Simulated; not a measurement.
A sheet of C$_{4}$H (diamond (111) sheet of 4 bilayers, P-3m1 in the vacuum cell, 10 atoms) under equal strain ε along x and y, atoms relaxed, DFT-PBE with PAW potentials. Strained cells keep size and symmetry, so buckling is not allowed; words on stability below refer to the unstrained layer.

| ε (%) | tension xx (N/m) | gap on the k-mesh (eV) |
|---|---|---|
| -4 | -49.79 | 2.27 |
| -2 | ? | ? |
| 0 | -0.01 | 2.79 |
| 2 | 18.70 | 2.98 |
| 4 | 33.98 | 3.12 |

Question: Fit the shown tensions and predict the withheld one.

Answer: A parabola gives σ = -0.12 + 1046.2ε + (-4876)ε² N/m, whose slope estimates C11 + C12. At ε = -0.02 that is -22.99 N/m. The run itself gave -22.65 N/m.

Question: Do the same for the gap, with a straight line.

Answer: E_g = 2.74 + (10.80)ε eV gives 2.52 eV. The run gave 2.56 eV.

The layer was typed in or built on a layer type; whether it exists free-standing was not checked. The cell was relaxed with PBE under the symmetry of its start; whether a distortion lowers the energy is not shown.

Potentials: the later of the program's two PAW sets.
